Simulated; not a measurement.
GdPd₃:
```
GdPd3
1.0
    4.11351     0.00000     0.00000
    0.00000     4.11351     0.00000
    0.00000     0.00000     4.11351
Gd Pd
1 3
Direct
  0.00000   0.00000   0.00000
  0.00000   0.50000   0.50000
  0.50000   0.00000   0.50000
  0.50000   0.50000   0.00000
```
The run started spin-polarised and ended ferromagnetic, with a final moment of -7.13 μB per cell (↓ is the majority spin).

Relaxed with r²SCAN. Special points in fractions of this cell's reciprocal vectors: Γ (0.000, 0.000, 0.000); X (0.000, 0.500, 0.000); M (0.500, 0.500, 0.000); R (0.500, 0.500, 0.500).

Problem. List the band energies nearest the Fermi level at these points for plane-wave PAW r²SCAN.

Solution. In eV from the Fermi level (10×10×10 mesh, 0.1 eV Gaussian smearing: 18.33 eV; a 15×15×15 mesh gives 18.27 eV, so all levels may shift together by several hundredths of an eV); about four levels below and three above (degenerate sets whole), none deeper than 8.9 eV; points with the same levels are listed once.

| k | below | above |
|---|---|---|
| Γ ↑ | -0.72 -0.24 -0.24 -0.24 | 2.29 2.29 2.29 |
| X ↑ | -1.71 -1.52 -1.11 -0.23 | 2.53 2.53 2.53 |
| M ↑ | -2.01 -2.01 -1.98 -1.50 -0.48 | 2.09 2.09 2.57 2.57 |
| R ↑ | -2.18 -2.18 -0.57 -0.57 -0.57 | 0.64 2.15 2.15 2.15 |
| Γ ↓ | -0.69 -0.21 -0.21 -0.21 | 3.50 3.50 3.87 3.87 3.87 |
| X ↓ | -1.72 -1.56 -1.04 -0.21 | 2.03 2.03 2.68 |
| M ↓ | -1.94 -1.94 -1.68 -1.47 -1.03 | 2.06 2.06 2.85 2.85 |
| R ↓ | -2.22 -2.22 -0.54 -0.54 -0.54 | 0.98 2.09 2.09 2.09 |

Space group Pm-3m (Cu3Au type). The workflow started from a Materials Project entry (that database holds measured and hypothetical structures alike); the Crystallography Open Database files this formula in space group No. 221, but the cells were not matched. Whether it is the stable phase at ambient conditions was not checked. The r²SCAN relaxation kept the symmetry of its start; whether a distortion lowers the energy is not shown. Spin order of the final state: ferromagnetic, chosen from 4 collinear starts compared on coarse meshes (ties went to the first, and starts can fall back to one state), not a proven ground state: an antiferromagnetic order in a doubled cell, q = (0 0 1)/2, came out marginally lower, at -7576.7251 against -7576.7248 eV/atom. Caveat: open 4f shells can settle in a state that is not the lowest. Other orbital occupations within this spin state were not tried. No Hubbard U is applied. Spin–orbit coupling is left out wherever it is not named.

Potentials: the later of the program's two PAW sets.
